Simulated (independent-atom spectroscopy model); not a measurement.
Simulated survey. Each area is atoms × Dirac-Hartree-Slater cross section × dipole angular factor (unpolarised light) × TPP-2M mean free path, with flat transmission and tabulated elemental binding energies, so there are no chemical shifts. The TPP-2M gap parameter is set to 0, which shortens the paths if the solid is an insulator. Listed are full shells bound by more than 14 eV, with kinetic energy above 150 eV and area above 1 % of the strongest (a doublet is listed only if both partners pass the cuts on binding and kinetic energy, and then whole if its stronger partner passes 1 %); Auger lines and the 2s levels of N, O and F are left out, and shallow levels are bands in real solids. Conditions: photon energy 1253.6 eV, 60° between source and analyser; density 7.793 g/cm³.

Q: Every element of the compound shows at least one peak. Which elements are present, and in what ratio?

```tsv
binding energy (eV)	relative intensity
22.3	4.3
37.4	1.5
47.3	14.6
50.5	7.5
81.4	6.9
99.2	7.9
99.8	4.0
115.1	47.4
149.7	12.2
217.6	17.3
236.3	8.0
304.5	6.7
307.2	100.0
311.9	68.6
496.5	63.6
521.3	30.7
628.1	20.8
928.8	86.8
948.3	57.0
```

In this model the signal per atom, relative to the largest, is 1.00 for the peak at 928.8, 0.576 for the peak at 307.2, 0.0701 for the peak at 149.7.

A: PrSi₂Rh₂. Assignments: 22.3 Pr 5p, 37.4 Pr 5s, 47.3 Rh 4p3/2, 50.5 Rh 4p1/2, 81.4 Rh 4s, 99.2 Si 2p3/2, 99.8 Si 2p1/2, 115.1 Pr 4d, 149.7 Si 2s, 217.6 Pr 4p3/2, 236.3 Pr 4p1/2, 304.5 Pr 4s, 307.2 Rh 3d5/2, 311.9 Rh 3d3/2, 496.5 Rh 3p3/2, 521.3 Rh 3p1/2, 628.1 Rh 3s, 928.8 Pr 3d5/2, 948.3 Pr 3d3/2. Intensity over signal per atom gives Pr 86.8/1.00 ≈ 87, Rh 100.0/0.576 ≈ 170, Si 12.2/0.0701 ≈ 170, in the ratio 1 : 2 : 2.
